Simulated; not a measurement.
With the unnamed program at the r²SCAN level (PAW), BPO$_{4}$ in the tetragonal phase (I-4; P on 2a, B on 2c, O on 8g) relaxes to a = 4.352 Å, c = 6.660 Å. P has 4 nearest neighbours from 1.53 Å (tetrahedral); B has 4 nearest neighbours from 1.46 Å (tetrahedral); O has 2 nearest neighbours from 1.46 Å (bent). Its formation energy from the elements is -237 kJ/mol of atoms, with no fitted shifts.

The Kohn–Sham gap is 8.26 eV (indirect). The valence maximum lies at M and the conduction minimum at Γ. The electron mass is 0.56 mₑ (isotropic).

The bulk modulus is 59.8 GPa.

The workflow started from an entry of the Crystallography Open Database (COD), which files this formula under 2 space groups. Its standing as an ambient phase is unchecked. The r²SCAN relaxation kept the symmetry of its start; whether a distortion lowers the energy is not shown. The references are the lowest solids computed at this level, not always the standard phases (solids in place of the gases).

Potentials: the later of the program's two PAW sets.
